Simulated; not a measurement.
Sc2H2NO2:
```
CELL_PARAMETERS angstrom
      3.22113     0.00000     0.00000
     -1.61057     2.78958     0.00000
      0.00000     0.00000    40.00000
ATOMIC_POSITIONS crystal
  H  0.33333 0.66667 0.41424
  O  0.33333 0.66667 0.43850
  Sc 0.66667 0.33333 0.46925
  N  0.00000 0.00000 0.50000
  Sc 0.33333 0.66667 0.53075
  O  0.66667 0.33333 0.56150
  H  0.66667 0.33333 0.58576
```
The layer is periodic in x and y and isolated along z.

Relaxed with PBE.

Problem. All from plane-wave PAW PBE, unless another level is named. Give the electronic character.

Solution. metallic.

Problem. What about the work function?

Solution. 2.04 eV.

Space group P-3m1 (M2XT2 MXene (fcc sites)-type). The layer was typed in or built on a layer type; whether it exists free-standing was not checked. The PBE relaxation kept the symmetry of its start; its stability against distortions is not shown here. The workflow began spin-polarised and lost its moments.

Potentials: the later of the program's two PAW sets.
